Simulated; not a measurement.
135Ba nuclear quadrupole resonance in Ba₆LiNb₂IrCl₂O₁₂

Cell: a computed structure from the Materials Project (it need not be an observed phase).

```cif
data_Ba6LiNb2IrCl2O12
_symmetry_space_group_name_H-M 'C2/m'
_symmetry_Int_Tables_number 12
_cell_length_a 10.6761
_cell_length_b 5.9965
_cell_length_c 15.2194
_cell_angle_alpha 90.000
_cell_angle_beta 95.915
_cell_angle_gamma 90.000
loop_
_atom_site_label
_atom_site_type_symbol
_atom_site_symmetry_multiplicity
_atom_site_Wyckoff_symbol
_atom_site_fract_x
_atom_site_fract_y
_atom_site_fract_z
Ba1 Ba 4 i 0.3293 0.0000 0.3634
Ba2 Ba 4 i 0.3517 0.0000 0.7830
Ba4 Ba 4 i 0.7165 0.0000 0.9012
Li Li 2 b 0.5000 0.0000 0.0000
Nb Nb 4 i 0.0290 0.0000 0.8189
Ir Ir 2 a 0.0000 0.0000 0.0000
Cl Cl 4 i 0.6553 0.0000 0.4242
O13 O 8 j 0.4535 0.7518 0.9087
O14 O 8 j 0.6111 0.7368 0.7606
O17 O 4 i 0.8622 0.0000 0.7552
O21 O 4 i 0.8384 0.0000 0.0694
```

One atom of each set is listed; the run and its k-mesh use a cell of 24 atoms with edges of 6.12, 6.12, 15.22 Å.

Method: Kohn–Sham DFT, PBE, plane waves and PAW, scalar-relativistic, 420 eV cutoff, Γ-centred 5×5×2 k-points, Fermi–Dirac smearing 0.02 eV.

135Ba: I = 3/2, Q = 153.0 mb (year-2017 value). Static lattice, zero field.

Sites with a gradient: Ba1 (2 atoms; 3 O at 2.58–2.59 Å, 4 Cl at 3.22–3.69 Å; also 3 Ba at 4.01–4.10 Å); Ba2 (2 atoms; 9 O at 2.57–3.24 Å, 1 Cl at 3.15 Å); Ba4 (2 atoms; 10 O at 2.75–3.19 Å; also 1 Li at 2.88 Å).

**Question.** The simulated spectrum has lines at 18.8, 24.5, 29.6 MHz. Sort them into the sets that belong together, and say which site each set most likely comes from.

**Answer.** For I = 3/2 there is one line, ν = (|C_Q|/2)(1 + η²/3)^½. Ba1: 29.6 MHz (|C_Q| = 58.8 MHz, η = 0.19). Ba2: 18.8 MHz (|C_Q| = 36.2 MHz, η = 0.48). Ba4: 24.5 MHz (|C_Q| = 46.4 MHz, η = 0.58).

The sites follow from the calculation. Like point charges on the first shell alone (each adding as 1/d³) would give another order (Ba4 < Ba2 < Ba1): the kind of neighbour, the covalent part of each bond and the atoms beyond the first shell count as well.

The largest force is 0.4 eV/Å, so the atoms aren't at the calculated equilibrium and relaxing them would move these values. Without spin–orbit coupling (the program notes it for Ba) the gradients can shift by some per cent, and by up to a factor of two, as the program warns.

Hardware: 2 threads of Arm Neoverse N1 (aarch64; 8 cores open to the job, memory cap 5.0 GiB, no GPU), a shared host with a load of 1.1 a core. Wall time 2 min, CPU time 4 min, peak memory 1.6 GiB.
